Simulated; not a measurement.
rocksalt-structured NaAt

Level of theory: DFT, r²SCAN, scalar-relativistic, no spin polarisation; plane waves to 600 eV with PAW datasets, Γ-centred 6×6×6 mesh, 0.05 eV Gaussian smearing. The datasets are the program's generated set soft_2.

```
CELL_PARAMETERS angstrom
0.00000 3.32871 3.32871
3.32871 0.00000 3.32871
3.32871 3.32871 0.00000
ATOMIC_POSITIONS crystal
Na 0.50000 0.50000 0.50000
At 0.00000 0.00000 0.00000
```

The cell came from substitution into a structure type; whether the compound takes it is for experiment to say.

The cell above was scaled in volume, its shape and atoms being fixed by the lattice's symmetry. Energies are counted from the cell above.

Cell and atoms are those of this level's equilibrium.

```csv
V (Å³/atom),ΔE (meV/atom),P (GPa),gap on the mesh (eV)
35.41,?,?,?
36.15,0.8,0.34,3.23
36.88,0.0,0.01,3.20
37.62,0.6,-0.28,3.16
38.36,2.5,-0.54,3.13
39.47,7.5,-0.88,3.09
```

(1) Fill in the withheld row.

(2) What do the points give for the equilibrium volume, the bulk modulus and its pressure derivative (third-order Birch–Murnaghan)?

Answers:

(1) ΔE (meV/atom): 3.2, P (GPa): 0.71, gap on the mesh (eV): 3.27.

(2) V0 = 36.91 Å³/atom, B0 = 15.4 GPa, B0′ = 4.8.

B0·V0 = 15.4 GPa × 36.91 Å³ = 3.55 eV/atom sets the scale: near the minimum ΔE ≈ ½ B0 V0 x², with x = V/V0 − 1, and a pressure of 0.15 GPa squeezes the volume by about 1 %. At the ends of the curve: x = −4.1 % predicts 2.9 meV/atom and the run gives 3.2; x = +6.9 % predicts 8.5 meV/atom and the run gives 7.5. The curve is steeper than the parabola on the compressed side and flatter on the expanded side: the bulk modulus rises with pressure.

Semilocal functionals underestimate band gaps, commonly by a third or more. Spin–orbit coupling, which matters for such heavy elements, is left out. The cutoff lies a little under the one recommended for one of the datasets.

Time and hardware: 6 of the runs behind this (r2SCAN single point; inputs of 2 atoms) took 2.7 to 11 s of wall time each (median 2.9 s), on 2 threads (processor not recorded). The program was a development build.
